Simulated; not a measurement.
The relaxed structure here is a generated cell of Cu: the first start was made by placing the elements on the sites of a structure type, and the end was not matched to a known phase here, so it may be hypothetical. Known forms of Cu include space group No. 225.

A relaxed structure of Cu. These are r2SCAN (plane waves to 500 eV, PAW, scalar-relativistic) values and carry that method's errors.

```cif
data_Cu2
_chemical_formula_sum 'Cu2'
_space_group_name_H-M_alt 'P 1'
_space_group_IT_number 1
_cell_length_a 2.52226
_cell_length_b 2.52226
_cell_length_c 4.16368
_cell_angle_alpha 90.000
_cell_angle_beta 90.000
_cell_angle_gamma 120.000
loop_
_space_group_symop_operation_xyz
  'x, y, z'
loop_
_atom_site_label
_atom_site_type_symbol
_atom_site_fract_x
_atom_site_fract_y
_atom_site_fract_z
_atom_site_occupancy
Cu1 Cu 0.66667 0.33333 0.75000 1
Cu2 Cu 0.33333 0.66667 0.25000 1
```

### Question
Find the space group and the Wyckoff positions (tolerance 0.01 Å).

### Answer
Space group P6₃/mmc (No. 194); a = b = 2.5223 Å, c = 4.1637 Å, α = β = 90.00°, γ = 120.00°

```
atom  site  symmetry       x       y       z
----  ----  --------  ------  ------  ------
Cu      2c      -6m2  0.3333  0.6667  0.2500
```

This is the hcp (Mg type).

### Question
Give the shortest distances between elements (the closest pairs, up to four, under 3.6 Å).

### Answer
Cu–Cu 2.52 Å.

Volume per atom: 11.47 Å³
Band gap: zero (metallic)
Density of states at the Fermi level: about 0.39 states/eV/atom (0.05 eV Fermi–Dirac broadening, 21×21×11 k-mesh)

No spin polarisation in the result.

The run could not lose the symmetry of its start: the end is stationary, and may be a saddle point rather than a minimum.
